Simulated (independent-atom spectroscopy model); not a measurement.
## Simulated characterisation of La₇Pt₃

Density 8.433 g/cm³ (from a DFT-relaxed cell); formula mass 1560 g/mol; mass fractions La 62.4 %, Pt 37.6 %.

**X-ray fluorescence.** Calculated with the Sherman equation for a thick sample under monochromatic light: primary fluorescence only, ideal detector. Only a fixed set of main lines is modelled (Kα, Kβ; from Sc Lℓ, Lη, Lα, Lβ1-4,6,15, Lγ1-3; from Gd Mα and Mβ, which are rough), and Siegbahn partners within 80 eV are merged at their weighted mean. Lines under 1 keV or 0.3 % are left out.

Conditions: 20.216 keV photons, incidence 60°, take-off 40° from the surface.

```csv
energy (keV),assignment,relative intensity,depth (μm)
2.050,"Pt Mα1,2",2.0,0.41
2.127,Pt Mβ,1.1,0.43
4.121,La Lℓ,0.30,1.1
4.649,"La Lα1,2",10.4,1.5
5.042,La Lβ1,7.4,1.8
5.062,La Lβ4,1.8,1.8
5.143,La Lβ3,2.9,1.9
5.384,"La Lβ2,15",2.4,2.1
5.792,La Lγ1,1.0,1.5
6.069,"La Lγ2,3",0.80,1.3
8.266,Pt Lℓ,4.1,2.5
9.362,Pt Lα2,11.1,3.3
9.443,Pt Lα1,100.0,3.4
9.975,Pt Lη,2.0,3.8
10.840,Pt Lβ6,1.8,4.5
10.854,Pt Lβ4,9.1,4.5
11.071,Pt Lβ1,90.1,4.7
11.235,Pt Lβ3,11.5,4.9
11.248,"Pt Lβ2,15",29.8,4.9
12.942,Pt Lγ1,18.8,5.1
13.273,Pt Lγ2,2.7,5.3
13.361,Pt Lγ3,3.0,4.8
```

The depth is the 1/e sampling depth of each line in this geometry.

**Photon attenuation.** Computed as the mass-weighted sum of elemental attenuation coefficients from the Elam tables.

| hν (keV) | μ/ρ (cm²/g) | half-value layer (mm) | photo (%) | coherent (%) | incoherent (%) |
| --- | --- | --- | --- | --- | --- |
| 17.48 | 67.99 | 0.0121 | 96.9 | 2.9 | 0.1 |
| 20 | 47.92 | 0.0172 | 96.3 | 3.5 | 0.2 |
| 94 | 3.846 | 0.214 | 93.0 | 4.3 | 2.7 |
| 127 | 1.820 | 0.452 | 89.0 | 5.3 | 5.6 |
| 150 | 1.189 | 0.691 | 85.5 | 6.1 | 8.4 |
| 200 | 0.5989 | 1.37 | 77.2 | 7.2 | 15.6 |
| 274 | 0.3071 | 2.68 | 64.2 | 7.8 | 27.9 |
| 300 | 0.2586 | 3.18 | 59.9 | 7.9 | 32.2 |
| 356 | 0.1924 | 4.27 | 51.4 | 7.6 | 40.9 |
| 661.7 | 0.08831 | 9.31 | 24.8 | 5.1 | 70.2 |

**Electron-excited X-ray lines.** Simulated for a thin foil from relativistic binary-encounter-Bethe cross sections with tabulated yields, Coster-Kronig feeding and branching; no absorption or detector response. Only a fixed set of main lines is modelled (Kα, Kβ; from Sc Lℓ, Lη, Lα, Lβ1-4,6,15, Lγ1-3; from Gd Mα and Mβ, which are rough), and Siegbahn partners within 80 eV are merged at their weighted mean. Lines under 0.5 % are left out.

Conditions: 300 keV beam, spectrum up to 20 keV.

```
energy (keV)  assignment  relative intensity
       2.050    Pt Mα1,2                70.5
       2.127       Pt Mβ                32.9
       4.121       La Lℓ                 3.9
       4.529       La Lη                 1.2
       4.649    La Lα1,2               100.0
       5.042      La Lβ1                44.5
       5.062      La Lβ4                 6.8
       5.143      La Lβ3                10.5
       5.212      La Lβ6                0.89
       5.384   La Lβ2,15                16.3
       5.792      La Lγ1                 7.4
       6.069    La Lγ2,3                 4.0
       8.266       Pt Lℓ                 2.4
       9.362      Pt Lα2                 4.9
       9.443      Pt Lα1                43.4
      10.840      Pt Lβ6                0.58
      10.854      Pt Lβ4                 2.3
      11.071      Pt Lβ1                17.9
      11.235      Pt Lβ3                 2.7
      11.248   Pt Lβ2,15                 8.9
      12.942      Pt Lγ1                 3.5
      13.273      Pt Lγ2                0.58
      13.361      Pt Lγ3                0.73
```
